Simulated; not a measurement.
hypothetical SiGe (CsCl type)

```
SiGe
1.0
    3.19976     0.00000     0.00000
    0.00000     3.19976     0.00000
    0.00000     0.00000     3.19976
Ge Si
1 1
Cartesian
  0.00000   0.00000   0.00000
  1.59988   1.59988   1.59988
```

The slice is a {100} plane (indices of the conventional cell) through the point (0.500, 0.500, 0.500) (fractional), spanned by u = [100] and v = [010] in vectors of this cell: u (3.20 Å) and v (3.20 Å, at 90° to u). It covers one period; positions are fractions (u, v).

The numbers are results of PBEsol (plane waves to 420 eV, PAW, scalar-relativistic), not measurements. k mesh 15×15×15. These are valence fields of a PAW run, semicore shells included where kept as valence: close to a nucleus they are smooth pseudo fields. SiGe was placed on the CsCl prototype; in this space group it isn't among the measured cells at hand, so it is a hypothetical phase, unless it forms under other conditions. SiGe was relaxed with its symmetry unable to fall.

Problem. Predict the map of the electrostatic potential energy of an electron, from the cell's mean on the slice.

Solution. 
```
|xxxxxxxxxxxxxx--##@@@@@@##--xxxxxxxxxxxx|
|xxxxxxxxxxxx  ==##@@@@@@##==  xxxxxxxxxx|
|xxxxxxxxxxxx::**%%@@@@@@%%**::xxxxxxxxxx|
|xxxxxxxxxx  ==##%%@@@@@@%%##==  xxxxxxxx|
|xxxxxxxx  --**%%@@@@@@@@@@%%**--  xxxxxx|
|xxxx  ::==**##%%@@@@@@@@@@%%##**==::  xx|
|----==**##%%%%@@@@@@@@@@@@@@%%%%##**==--|
|######%%%%@@@@@@@@@@@@@@@@@@@@@@%%%%####|
|%%@@@@@@@@@@@@@@@@@@@@@@@@@@@@@@@@@@@@@@|
|@@@@@@@@@@@@@@@@@@@@@@@@@@@@@@@@@@@@@@@@|
|%%@@@@@@@@@@@@@@@@@@@@@@@@@@@@@@@@@@@@@@|
|######%%%%@@@@@@@@@@@@@@@@@@@@@@%%%%####|
|----==**##%%%%@@@@@@@@@@@@@@%%%%##**==--|
|xxxx  ::==**##%%@@@@@@@@@@%%##**==::  xx|
|xxxxxxxx  --**%%@@@@@@@@@@%%**--  xxxxxx|
|xxxxxxxxxx  ==##%%@@@@@@%%##==  xxxxxxxx|
|xxxxxxxxxxxx::**%%@@@@@@%%**::xxxxxxxxxx|
|xxxxxxxxxxxx  ==##@@@@@@##==  xxxxxxxxxx|
|xxxxxxxxxxxxxx--##@@@@@@##--xxxxxxxxxxxx|
|xxxxxxxxxxxxxx--##%%@@%%##--xxxxxxxxxxxx|
```
Scale: ten equal steps from 0.30 (start of ' ') to 8.93 (end of '@'), in the order ' .:-=+*#%@'. Values: electrostatic potential energy of an electron, from the cell's mean, in eV. The map has 20 points along u (two characters each, u = 0 at the left) and 20 along v (v = 0 in the bottom row). Points within 1 Å of a nucleus are blanked (x), as the pseudised field means little there. The zero, the cell's mean, hangs on the PAW cores.
